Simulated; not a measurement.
A run. Input:

Input:
```yaml
crystal:
  lattice:
    - [3.4582145741, -1.9399738426, 0.0]
    - [3.4582145741, 1.9399738426, 0.0]
    - [0.0, 0.0, 8.0039313416]
  atoms:
    - { symbol: Cl, position: [0.3734539393, 0.6265460607, 0.1112074041] }
    - { symbol: Cl, position: [0.6265460607, 0.3734539393, 0.8887925959] }
    - { symbol: Cl, position: [0.1265460607, 0.8734539393, 0.6112074041] }
    - { symbol: Cl, position: [0.8734539393, 0.1265460607, 0.3887925959] }
kpoints:
  mp_grid: { grid: [8, 8, 4] }
basis: { xc_grid: 2 }
hamiltonian:
  xc: pbesol
  pseudopotentials: { kind: paw }
scf:
  occupations: { method: gaussian, width: 0.01 }
relax:
  f_tol: 0.01
  max_steps: 60
  cell: { stress_tol: 0.008 }
output: { eigenvalues: true }
```

Output (shortened):

```
Pseudopotential: Cl, paw, valence charge 7
Functional definition: PBEsol
Crystal: 4 atoms, lattice volume = 107.394 Å³
Basis set: ecut = 420 eV, 2123 PW (Γ), exchange–correlation on 54×54×108 points (8 copies of the dense FFT grid, shifted against one another)
Bands: 18, of which v1, the nominal top of the filled ones, is band 14 counted from 1 (13 counted from 0)
Symmetry: 8 space group operations
Space group: Cmce (ITA 64), of the structure as read, at distance tolerance 4.8e-5 Å
k-points: 63 of 256
SCF 1 converged in 6 iterations: F = -4243.247053 eV  dr2 = 1.21e-8
relax step   1: F+E_penalty+E_count = -4243.24705333 eV  Δ(F+E_penalty+E_count) = +0.000e0 eV  max|allowed force component| = 3.201e-3 eV/Å  Δτ_max = 0.0000 Å  P = +0.015 GPa  Ω = 107.394 Å³  (6 SCF iters, dr2 threshold 1.00e-7 eV, accepted)
Crystal: 4 atoms, lattice volume = 107.461 Å³
SCF 2 converged in 6 iterations: F = -4243.247059 eV  dr2 = 9.61e-13
relax step   2: F+E_penalty+E_count = -4243.24705861 eV  Δ(F+E_penalty+E_count) = -5.279e-6 eV  max|allowed force component| = 7.766e-4 eV/Å  Δτ_max = 0.0000 Å  P = +0.006 GPa  Ω = 107.461 Å³  energy of the carried Pulay correction = -1.263e-6 eV  (6 SCF …
Crystal: 4 atoms, lattice volume = 107.687 Å³
SCF 3 converged in 6 iterations: F = -4243.247068 eV  dr2 = 1.43e-11
relax step   3: F+E_penalty+E_count = -4243.24706752 eV  Δ(F+E_penalty+E_count) = -8.910e-6 eV  max|allowed force component| = 3.039e-3 eV/Å  Δτ_max = 0.0002 Å  P = -0.008 GPa  Ω = 107.687 Å³  energy of the carried Pulay correction = -5.836e-6 eV  (6 SCF …
Crystal: 4 atoms, lattice volume = 107.715 Å³
SCF 4 converged in 6 iterations: F = -4243.247041 eV  dr2 = 4.16e-12
relax step   4: F+E_penalty+E_count = -4243.24704071 eV  Δ(F+E_penalty+E_count) = +2.681e-5 eV  max|allowed force component| = 1.584e-2 eV/Å  Δτ_max = 0.0004 Å  P = +0.052 GPa  Ω = 107.715 Å³  energy of the carried Pulay correction = -7.067e-6 eV  (6 SCF …
Crystal: 4 atoms, lattice volume = 107.713 Å³
SCF 5 converged in 7 iterations: F = -4243.247067 eV  dr2 = 3.10e-13
relax step   5: F+E_penalty+E_count = -4243.24706701 eV  Δ(F+E_penalty+E_count) = +5.104e-7 eV  max|allowed force component| = 2.183e-3 eV/Å  Δτ_max = 0.0007 Å  P = -0.005 GPa  Ω = 107.713 Å³  energy of the carried Pulay correction = -6.542e-6 eV  (7 SCF iters, accepted)
Crystal: 4 atoms, lattice volume = 107.783 Å³
SCF 6 converged in 6 iterations: F = -4243.247069 eV  dr2 = 3.59e-12
relax step   6: F+E_penalty+E_count = -4243.24706902 eV  Δ(F+E_penalty+E_count) = -2.014e-6 eV  max|allowed force component| = 1.961e-4 eV/Å  Δτ_max = 0.0006 Å  P = +0.001 GPa  Ω = 107.783 Å³  energy of the carried Pulay correction = -7.984e-6 eV  (6 SCF …
Crystal: 4 atoms, lattice volume = 107.783 Å³
SCF 7 converged in 9 iterations: F = -4243.247078 eV  dr2 = 1.23e-17
relax step   7: F+E_penalty+E_count = -4243.24707782 eV  Δ(F+E_penalty+E_count) = -8.800e-6 eV  max|allowed force component| = 1.956e-4 eV/Å  Δτ_max = 0.0000 Å  P = +0.001 GPa  Ω = 107.783 Å³  stress off target by 3.89e-3 GPa  SCF on the basis re-selected at …
SCF converged after 9 iterations
Stability not checked: this state was not tested for a lower state beside it, because too few of the mixer's solves of this state at the end of the SCF gave a …
Free energy (F): -4243.247078 eV
Harris-Foulkes:  -4243.247078 eV  (|F-HF|=9.09e-13)
Internal energy: -4243.247078 eV  (E = F + TS)
E sigma→0 (E₀):  -4243.247078 eV
Fermi energy:    2.228128 eV
--- Per-component energies (eV) ---
  E_band       = -134.625186
  E_kinetic    = 637.358262
  E_local      = -1077.068644  (includes V_loc(G=0)·N_el)
  E_nonlocal   = 116.567134
  E_hartree    = 328.042919
  E_xc         = -419.867028
  E_vxc        = -480.020969  (∫ρ·V_xc dr)
  E_paw        = -2565.576347  (= ΣΔE_a)
  E_vpaw       = 12.452810  (= ΣTr[D̂ρ^β])
  E_aug_tail   = 0.000384  (compensation charges beyond the density's cutoff)
  E_ewald      = -1263.017486
  E_core_change = 0.313728  (= ΣΔE_core)
  E_smearing   =  0.000000  (= −TS)
  E_closure    = 0.000000  (closes the sum)
  Σ components = -4243.247078   (vs F -4243.247078, Δ=0.00e0)
--- Forces (eV/Å), atoms counted from 1 ---
  atom   1  Cl     0.00000000    -0.00008997     0.00019559
  atom   2  Cl     0.00000000     0.00008997    -0.00019559
  atom   3  Cl     0.00000000     0.00008997     0.00019559
  atom   4  Cl     0.00000000    -0.00008997    -0.00019559
  max |Σ_I F_I| component: 1.04e-17 eV/Å
--- Stress (GPa, compression-positive) ---
        0.000386       0.000000       0.000000
        0.000000      -0.001391       0.000000
        0.000000       0.000000       0.003893
  P = ⅓ Tr σ = 0.0010 GPa (0.010 kbar)
--- Band table (eV; the first three rows and the last of 63) ---
  k-point 0: bands = ["-15.6917", "-15.2326", "-12.0722", "-10.8413", "-4.7817", "-3.0785", "-1.5120", "-1.5062", "-1.2794", "-1.1659", "0.0128", "0.7309", "0.7439", "1.2184", "3.2378", "4.2316", "7.5566", "8.0199"]
  k-point 1: bands = ["-15.6355", "-15.3140", "-11.8940", "-11.0310", "-4.5513", "-3.3856", "-1.4639", "-1.4058", "-1.2255", "-1.1356", "-0.0181", "0.5725", "0.8119", "1.1545", "3.3465", "4.0390", "7.7237", "8.1120"]
  k-point 2: bands = ["-15.4869", "-15.4869", "-11.4682", "-11.4682", "-3.9958", "-3.9958", "-1.3530", "-1.3530", "-1.1717", "-1.1717", "0.1911", "0.1911", "0.9914", "0.9914", "3.6536", "3.6536", "8.0298", "8.0298"]
  k-point 62: bands = ["-15.3490", "-15.3490", "-11.3687", "-11.3687", "-3.9545", "-3.9545", "-2.6611", "-2.6611", "-1.3412", "-1.3412", "0.1291", "0.1291", "0.3613", "0.3613", "3.6397", "3.6397", "9.9798", "9.9798"]
--- Relaxed structure (6 steps of the walk, 5 accepted, 1 SCFs on fresh bases) ---
  F+E_penalty+E_count = -4243.24707782 eV   max|allowed force component| = 1.956e-4 eV/Å   (the final SCF, on the basis selected at the relaxed cell)
  cell:  # Å, volume = 107.7830 Å³
    - [3.4716062847486584, -1.939364099338271, 0.0]
    - [3.4716062847486584, 1.939364099338271, 0.0]
    - [0.0, 0.0, 8.004428819827103]
  atoms:
    - { symbol: Cl, position: [0.37342956137888794, 0.626570438621112, 0.11122988022235819] }
    - { symbol: Cl, position: [0.626570438621112, 0.37342956137888794, 0.8887701197776416] }
    - { symbol: Cl, position: [0.12657043862111195, 0.873429561378888, 0.6112298802223582] }
    - { symbol: Cl, position: [0.873429561378888, 0.12657043862111195, 0.3887701197776417] }
```

Cost: around 40 core-seconds (rough) on shared cores.

The cell was relaxed with PBEsol under the symmetry of its start. The substance is a gas or liquid at ambient conditions; this is its low-temperature solid. A crystal of weakly bound molecules computed without a dispersion correction: the cell and the soft elastic constants depend strongly on that.

Potentials: the later of the program's two PAW sets.

The program is a plane-wave DFT code.
